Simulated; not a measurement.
## Is this TiAl5 stable against decomposition?

Method: DFT PBE, scalar-relativistic, plane waves, PAW. All cells share a 420 eV cutoff and Γ-centred k meshes spaced at most about 0.3 Å⁻¹ (about 0.25 or finer for metals, 2π included). No spin polarisation.

The zero of energy is the elements' standard structures at the same level; no fitted shifts are applied.

Temperature and zero-point effects are left out.

The competitors are the elements and 7 reference phases of this chemical system (from databases or known types: Ti2Al, Ti3Al, Ti3Al5, Ti5Al11, TiAl, TiAl2, TiAl3), relaxed at the same level; other known phases may be missing.

The candidate was reached from: random cell.

```cif
data_structure
_symmetry_space_group_name_H-M 'I4/mmm'
_symmetry_Int_Tables_number 139
_cell_length_a 6.5885
_cell_length_b 6.5885
_cell_length_c 5.4808
_cell_angle_alpha 90.000
_cell_angle_beta 90.000
_cell_angle_gamma 90.000
_cell_volume 237.92
loop_
_atom_site_label
_atom_site_type_symbol
_atom_site_symmetry_multiplicity
_atom_site_Wyckoff_symbol
_atom_site_fract_x
_atom_site_fract_y
_atom_site_fract_z
_atom_site_occupancy
Ti1 Ti 2 b 0.00000 0.00000 0.50000 1
Al1 Al 8 f 0.25000 0.25000 0.25000 1
Al2 Al 2 a 0.00000 0.00000 0.00000 1
```

The lowest competing mixture at this composition:

```json
{"phase": "Al", "space group": "-", "source": "element", "share of atoms": "0.3333", "ΔE_f (eV/atom)": "0.000"}
{"phase": "TiAl3", "space group": "I4/mmm (No. 139)", "source": "Materials Project", "share of atoms": "0.6667", "ΔE_f (eV/atom)": "-0.396"}
```

Question: What are the hull's energy here, the candidate's formation energy and its margin?

Answer: The hull lies at -0.264 eV/atom, the weighted sum of the last column. The candidate has -0.094 eV/atom, which is 170 meV/atom above it. The candidate matches no cell in the subsets of the Crystallography Open Database and the Materials Project at hand. It is metastable at best. Whether it is a true minimum wasn't tested by phonons.
